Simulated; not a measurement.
Ga₂S₃, in the lowest of the structures calculated here: Cc (No. 9), mS20; a = 11.1225 Å, b = 6.3929 Å, c = 7.0040 Å, α = γ = 90.00°, β = 121.02°; Ga 4a (0.297, 0.567, 0.381); Ga 4a (0.456, 0.097, 0.372); S 4a (0.159, 0.404, 0.495); S 4a (0.323, 0.084, 0.987); S 4a (0.003, 0.086, 0.017). Level of theory: PBEsol (plane waves to 420 eV, PAW, scalar-relativistic). Element references, the lowest calculated here: S (Fddd), Ga (Cmce).

Total energies (eV/atom, σ → 0; comparable only within this code, potentials and settings):

```csv
phase,E (eV/atom)
Ga2S3 (Cc),-2028.898
S (Fddd),-884.892
Ga (Cmce),-3743.203
```

Question: What is the formation energy of this Cc form of Ga2S3 from the elements?

Answer: E_f = -2028.898 − [2 × (-3743.203) + 3 × (-884.892)] / 5 = -0.68 eV/atom (-3.4 eV per formula unit).

Static energies, no anion corrections, no zero-point energy. Values are rounded to 0.01 eV/atom. The compounds carry no spin polarisation.
